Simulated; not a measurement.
GeTe:
```cif
data_Ge4Te4
_chemical_formula_sum 'Ge4 Te4'
_space_group_name_H-M_alt 'Fm-3m'
_space_group_IT_number 225
_space_group_name_Hall '-F 4 2 3'
_cell_length_a 6.01540
_cell_length_b 6.01540
_cell_length_c 6.01540
_cell_angle_alpha 90.000
_cell_angle_beta 90.000
_cell_angle_gamma 90.000
loop_
_atom_site_label
_atom_site_type_symbol
_atom_site_symmetry_multiplicity
_atom_site_Wyckoff_symbol
_atom_site_fract_x
_atom_site_fract_y
_atom_site_fract_z
_atom_site_occupancy
Ge1 Ge 4 a 0.00000 0.00000 0.00000 1
Te1 Te 4 b 0.50000 0.50000 0.50000 1
```
(The calculation used a cell of 2 atoms; values per cell refer to that cell.)

Relaxed with PBE. Plane-wave PAW PBE gives a gap of 0.38 eV.

### Question
What gap does HSE06 give on the same cell (PAW)?

### Answer
0.58 eV, 0.20 eV more. The hybrid was solved on a coarser mesh and at special points; its gap is the smallest among all of these.

```
k  v1 PBE  c1 PBE  v1 HSE06  c1 HSE06
-  ------  ------  --------  --------
Γ   -1.63    3.59       [?]       [?]
X   -3.47    2.68       [?]       [?]
L    0.00    0.38      0.00      0.57
W   -0.38    0.98       [?]       [?]
K   -2.58    3.37       [?]       [?]
```

### Question
Top valence (v1) and lowest conduction level (c1) in eV from each method's valence maximum (which need not be a listed point): supply the withheld HSE06 values.

### Answer

- W, v1 HSE06: -0.51
- W, c1 HSE06: 1.28
- Γ, v1 HSE06: -1.93
- Γ, c1 HSE06: 4.19
- K, v1 HSE06: -2.91
- K, c1 HSE06: 3.86
- X, v1 HSE06: -3.99
- X, c1 HSE06: 2.98

Cost on shared cores: the PBE run (SCF on a 8×8×8 mesh, then bands and DOS) around 17 core-seconds (rough), the HSE06 run (SCF on 6×6×6, then a few points) around 2.3 core-minutes (rough); the tasks are unlike.

This is a known high-temperature phase of the composition, computed here at zero pressure and temperature. The cell was relaxed with PBE under the symmetry of its start. At this level the phase is dynamically unstable (imaginary phonons). Scalar-relativistic: spin–orbit coupling is off unless named, which matters more the heavier the elements.

Potentials: the later of the program's two PAW sets.
